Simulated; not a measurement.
Starting cell, EuO (rock salt):

```xyz
2
Lattice="0.0000 2.5308 2.5308 2.5308 0.0000 2.5308 2.5308 2.5308 0.0000" Properties=species:S:1:pos:R:3 pbc="T T T"
O      0.0000     0.0000     0.0000
Eu     2.5308     2.5308     2.5308
```

Scan: atom 1 (O, nearest neighbour Eu at 2.531 Å; its periodic images, 3.6 Å or more away, move with it) is displaced along Cartesian [110], direction (0.707, 0.707, 0.000) in Cartesian axes, by s. The other atoms stay.

Computed with PBE (plane waves to 420 eV, PAW, scalar-relativistic). k mesh 13×13×13 (Γ-centred), Fermi-Dirac smearing 0.05 eV. E stands for the smeared free energy. With partly filled bands, energies and forces of such displacements shift with the k mesh and the smearing. EuO is run spin-polarised and with no Hubbard U. EuO was relaxed with its symmetry unable to fall. Relaxed EuO ends ferromagnetic. The magnetic order is the one the run started from; other orders were not tried. The f-shell state is unchecked: a lower one may exist. The zero of ΔE is the undisplaced structure. The last digit holds for this mesh only.

```json
[
 {"s (Å)": "-0.250", "ΔE (meV/cell)": "86.6"},
 {"s (Å)": "-0.200", "ΔE (meV/cell)": "55.2"},
 {"s (Å)": "-0.150", "ΔE (meV/cell)": "31.0"},
 {"s (Å)": "-0.100", "ΔE (meV/cell)": "13.8"},
 {"s (Å)": "-0.050", "ΔE (meV/cell)": "3.5"},
 {"s (Å)": "0.000", "ΔE (meV/cell)": "0.0"},
 {"s (Å)": "0.050", "ΔE (meV/cell)": "3.5"},
 {"s (Å)": "0.100", "ΔE (meV/cell)": "13.8"},
 {"s (Å)": "0.150", "ΔE (meV/cell)": "31.0"},
 {"s (Å)": "0.200", "ΔE (meV/cell)": "55.2"},
 {"s (Å)": "0.250", "ΔE (meV/cell)": "86.6"}
]
```

### Question
What force constant k = d²E/ds² at s = 0 does the table give?

### Answer
2.8 eV/Å². It is the second difference of the nearest points, corrected with the next pair.

### Question
With k = 2.78 eV/Å² from the forces, is the well harmonic out to s = 0.250 Å?

### Answer
½ks² = 87 meV/cell against the computed 87 meV/cell, so the well is close to harmonic there.

(A displaced cell: forces are minus the slopes of the energy, force constants its curvatures, and phonons follow from these.)
